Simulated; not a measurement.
# SiCO₄: computed property card

SiCO4:
```cif
data_CO4Si
_chemical_formula_sum 'Si1 C1 O4'
_space_group_name_H-M_alt 'P 1'
_space_group_IT_number 1
_cell_length_a 4.50605
_cell_length_b 4.50605
_cell_length_c 4.50605
_cell_angle_alpha 121.877
_cell_angle_beta 121.877
_cell_angle_gamma 86.778
loop_
_space_group_symop_operation_xyz
  'x, y, z'
loop_
_atom_site_label
_atom_site_type_symbol
_atom_site_fract_x
_atom_site_fract_y
_atom_site_fract_z
_atom_site_occupancy
Si1 Si 0.00000 0.00000 0.00000 1
C1 C 0.75000 0.25000 0.50000 1
O1 O 0.41360 0.27696 0.42732 1
O2 O 0.84964 0.98627 0.57268 1
O3 O 0.72304 0.15036 0.13663 1
O4 O 0.01373 0.58640 0.86337 1
```

Space group I-4 (No. 82); conventional cell a = 4.3776 Å, b = 4.3776 Å, c = 6.5492 Å, α = 90.00°, β = 90.00°, γ = 90.00°.

Method: the unnamed program at the PBEsol level (PAW). Structure relaxed to zero pressure with the same functional. Other levels are named where they apply.

Cell and energy:

| Item | Value |
|---|---|
| Volume per atom | 10.46 Å³ |
| Density | 2.75 g/cm³ |
| Formation energy from the elements (no fitted shifts) | -1.87 eV/atom |

Electronic structure:

| Property | Result |
|---|---|
| Band gap | 6.96 eV (indirect) |
| Valence-band maximum | at M |
| Conduction-band minimum | at Γ |
| Smallest direct gap on the standard path | 7.30 eV |
| Electron effective mass | 0.56 mₑ (isotropic) |

Mechanics:

| Item | Result |
|---|---|
| Bulk modulus (Birch–Murnaghan fit) | 63.7 GPa |
| Pressure derivative B′ | 2.9 |

Dielectric response:

| Quantity | Result |
|---|---|
| Electronic dielectric constant ε∞ (DFPT) | 2.72 (xx = yy), 2.73 (zz) |
| Static dielectric constant ε0 (ions relaxed, cell fixed) | 4.89 (xx = yy), 5.28 (zz) |
| Born charges (a third of the trace) | Si +3.43, C +2.90, O -1.58 e |

Phonons:

| Property | Value |
|---|---|
| Highest zone-centre frequency (without LO–TO term) | 32.52 THz |
| Zone-centre stability | no imaginary mode at Γ |

The start of the workflow was typed in or built on a structure type; neither database checked (COD, Materials Project) lists it. Whether it is the stable phase at ambient conditions was not checked. Symmetry was held in the PBEsol relaxation. The references are the lowest solids computed at this level, not always the standard phases (solids in place of the gases).

Potentials: the earlier of the program's two PAW sets. The files were generated under PBE; for other functionals the program regenerates the frozen cores, and for LDA and PBEsol the local potential too.
